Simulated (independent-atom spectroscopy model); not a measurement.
**ErB₂Rh₃: neutron scattering length density**

Material: ErB₂Rh₃, density 10.767 g/cm³ (from a cell in the Crystallography Open Database). Calculated from tabulated bound coherent scattering lengths (real part) and cross sections, with absorption scaled as 1/v; nuclear scattering only. The compound holds a resonant absorber, so the scattering length and the 1/v rule are uncertain.

Wavelength 6 Å.

| Item | Value |
| --- | --- |
| Scattering length density | 4.70 × 10⁻⁶ Å⁻² |
| Absorption coefficient | 92.5 cm⁻¹ |
| Incoherent coefficient | 0.0704 cm⁻¹ |
| N × coherent cross section (no crystal structure) | 0.361 cm⁻¹ |
| 1/e length, absorption and incoherent | 0.108 mm |
| X-ray scattering length density at Cu Kα (rₑNΣf₁, Henke) | 74.9 × 10⁻⁶ Å⁻² |
